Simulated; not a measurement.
## NaCaLaS3O12: Quadrupolar parameters

The cell is a Materials Project structure (computed, not necessarily an observed phase), taken as it stands.

Space group R3c:H (No. 161); a = 9.3486, c = 25.0076 Å, γ = 120.00°.

| site | Wyckoff | site symmetry | x | y | z |
| --- | --- | --- | --- | --- | --- |
| Na | 6a | 3. | 0.0000 | 0.0000 | 0.4958 |
| Ca | 6a | 3. | 0.0000 | 0.0000 | 0.3498 |
| La | 6a | 3. | 0.0000 | 0.0000 | 0.6495 |
| S | 18b | 1 | 0.6606 | 0.6276 | 0.5842 |
| O13 | 18b | 1 | 0.9794 | 0.1960 | 0.2986 |
| O19 | 18b | 1 | 0.0157 | 0.7994 | 0.7018 |
| O25 | 18b | 1 | 0.1790 | 0.2007 | 0.4125 |
| O31 | 18b | 1 | 0.8119 | 0.7956 | 0.5878 |

One atom of each set is listed; the run and its k-mesh use a cell of 36 atoms with edges of 9.93, 9.93, 9.93 Å.

Level of theory: DFT, PBE, plane waves and PAW, scalar-relativistic, 420 eV cutoff, Γ-centred 3×3×3 k-points, Fermi–Dirac smearing 0.02 eV.

Conventions: |V_zz| ≥ |V_yy| ≥ |V_xx|, η = (V_xx − V_yy)/V_zz, C_Q = eQV_zz/h. ν_Q = 3|C_Q|/[2I(2I − 1)].

²³Na: I = 3/2, Q = 104.0 mb; Ca-43: I = 7/2, Q = -40.80 mb; ¹³⁹La: I = 7/2, Q = 206.0 mb; S-33: I = 3/2, Q = -69.40 mb; ¹⁷O: I = 5/2, Q = -25.58 mb. Q values from Pyykkö, Mol. Phys. 116, 1328 (2018).

(1) Give the quadrupolar parameters of the distinct sites.

Answers

(1) 

| site | atoms | first shell | C_Q (MHz) | η | ν_Q (MHz) |
| --- | --- | --- | --- | --- | --- |
| Na | 2 | 6 O at 2.74–2.95 Å | -0.974 | 0.00 | 0.487 |
| Ca | 2 | 6 O at 2.32–2.38 Å | 0.425 | 0.00 | 0.030 |
| La | 2 | 6 O at 2.35–2.40 Å | -9.65 | 0.00 | 0.689 |
| S | 6 | 4 O at 1.47–1.50 Å | 2.16 | 0.65 | 1.08 |
| O13 | 6 | 1 S at 1.47 Å; also 1 Ca at 2.32 Å | -8.39 | 0.06 | 1.26 |
| O19 | 6 | 1 S at 1.49 Å; also 1 La at 2.35 Å | -8.38 | 0.02 | 1.26 |
| O25 | 6 | 1 S at 1.48 Å; also 1 Ca at 2.38 Å, 1 Na at 2.74 Å | -8.43 | 0.12 | 1.26 |
| O31 | 6 | 1 S at 1.50 Å; also 1 La at 2.40 Å, 1 Na at 2.95 Å | -8.47 | 0.10 | 1.27 |

An axis of threefold or higher order runs through Na, Ca and La, so V_zz lies along it and η is zero. At O13, O19, O25 and O31 V_zz points along its bond to S (within 2°) in each case.

The largest force is 0.4 eV/Å, so the atoms aren't at the calculated equilibrium and relaxing them would move these values. Without spin–orbit coupling (the program notes it for La) the gradients can shift by some per cent, and by up to a factor of two, as the program warns.

Run time: the run behind this (36 atoms in its input) took 4.1 min on one thread of Arm Neoverse N1. Command: `dft run input.yaml --threads 1 --pin off --max-ram 2560MiB --backend cpu --events-out ev --progress --plain --runs-dir out`. The host was shared, and the program was a development build.
